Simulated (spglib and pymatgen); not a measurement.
Space group Fm-3m (No. 225); a = 4.9253 Å, b = 4.9253 Å, c = 4.9253 Å, α = 90.00°, β = 90.00°, γ = 90.00°

| atom | site | symmetry | x | y | z |
|---|---|---|---|---|---|
| Tb | 4b | m-3m | 0.5000 | 0.5000 | 0.5000 |
| N | 4a | m-3m | 0.0000 | 0.0000 | 0.0000 |

Question: Which reflections appear in the electron diffraction pattern down [100]?

Answer: one of each Friedel pair, out to 0.91 1/Å (kinematic intensities, thin crystal, no double diffraction; above 0.5 % of the strongest):

```json
[
 {"hkl": "020", "g (1/Å)": "0.406", "d (Å)": "2.463", "I (%)": "100"},
 {"hkl": "002", "g (1/Å)": "0.406", "d (Å)": "2.463", "I (%)": "100"},
 {"hkl": "022", "g (1/Å)": "0.574", "d (Å)": "1.741", "I (%)": "56"},
 {"hkl": "0 2 -2", "g (1/Å)": "0.574", "d (Å)": "1.741", "I (%)": "56"},
 {"hkl": "040", "g (1/Å)": "0.812", "d (Å)": "1.231", "I (%)": "27"},
 {"hkl": "004", "g (1/Å)": "0.812", "d (Å)": "1.231", "I (%)": "27"},
 {"hkl": "042", "g (1/Å)": "0.908", "d (Å)": "1.101", "I (%)": "21"},
 {"hkl": "0 4 -2", "g (1/Å)": "0.908", "d (Å)": "1.101", "I (%)": "21"},
 {"hkl": "024", "g (1/Å)": "0.908", "d (Å)": "1.101", "I (%)": "21"},
 {"hkl": "0 2 -4", "g (1/Å)": "0.908", "d (Å)": "1.101", "I (%)": "21"}
]
```

Coordinates from mp-2117 of the Materials Project (computed, not measured). Analysis: spglib and pymatgen, 0.01 Å.
